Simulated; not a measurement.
Bi$_{2}$Se$_{3}$ in space group R-3m (No. 166; Bi on 6c, Se on 3a, Se on 6c) at seven volumes, r²SCAN+D4 (plane waves, PAW), shape and atoms relaxed at each. One row is withheld.

```tsv
V (Å³/atom)	P (GPa)	gap on the k-mesh (eV)
26.661	?	?
27.540	2.42	0.45
28.419	1.01	0.55
29.298	0.00	0.68
30.177	-0.66	0.81
31.056	-1.00	0.96
31.935	-1.08	1.06
```

### Question
Fit the shown pressures and predict the withheld one.

### Answer
P = (3/2)B₀(x^(7/2) − x^(5/2))[1 + (3/4)(B′ − 4)(x − 1)] with x = (V₀/V)^(2/3). Least squares on the six rows gives V₀ = 29.286 Å³/atom, B₀ = 26.6 GPa, B′ = 14.23. At V = 26.661, x = 1.0646 and P = 4.51 GPa. The run itself gave 4.26 GPa.

### Question
Do the same for the gap.

### Answer
A parabola in y = ln(V/V₀) gives E_g = 0.68 + (4.2)y + (4)y² eV; at y = -0.0939 that is 0.33 eV. The run gave 0.36 eV.

The r²SCAN+D4 relaxation kept the symmetry of its start. Scalar-relativistic: spin–orbit coupling is off unless named, which matters more the heavier the elements.

Potentials: the later of the program's two PAW sets.
